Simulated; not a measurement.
Li (fcc (Cu type), space group No. 225) at seven volumes, PBEsol in a plane-wave PAW code, scaled uniformly. One row is withheld.

```json
[
 {"V (Å³/atom)": "18.365", "P (GPa)": "1.50"},
 {"V (Å³/atom)": "18.970", "P (GPa)": "0.94"},
 {"V (Å³/atom)": "19.576", "P (GPa)": "?"},
 {"V (Å³/atom)": "20.181", "P (GPa)": "0.00"},
 {"V (Å³/atom)": "20.786", "P (GPa)": "-0.38"},
 {"V (Å³/atom)": "21.392", "P (GPa)": "-0.72"},
 {"V (Å³/atom)": "21.997", "P (GPa)": "-1.02"}
]
```

### Question
Fit the shown pressures and predict the withheld one.

### Answer
P = (3/2)B₀(x^(7/2) − x^(5/2))[1 + (3/4)(B′ − 4)(x − 1)] with x = (V₀/V)^(2/3). Least squares on the six rows gives V₀ = 20.186 Å³/atom, B₀ = 13.7 GPa, B′ = 3.23. At V = 19.576, x = 1.0207 and P = 0.44 GPa. The run itself gave 0.44 GPa.

Space group Fm-3m (fcc (Cu type)). The workflow started from a Materials Project entry (that database holds measured and hypothetical structures alike); the Crystallography Open Database files this formula in space group No. 225, but the cells were not matched. It is not the phase usual at ambient conditions (space group No. 229). The PBEsol relaxation kept the symmetry of its start; whether a distortion lowers the energy is not shown.

Potentials: the earlier of the program's two PAW sets. The files were generated under PBE; for other functionals the program regenerates the frozen cores, and for LDA and PBEsol the local potential too.
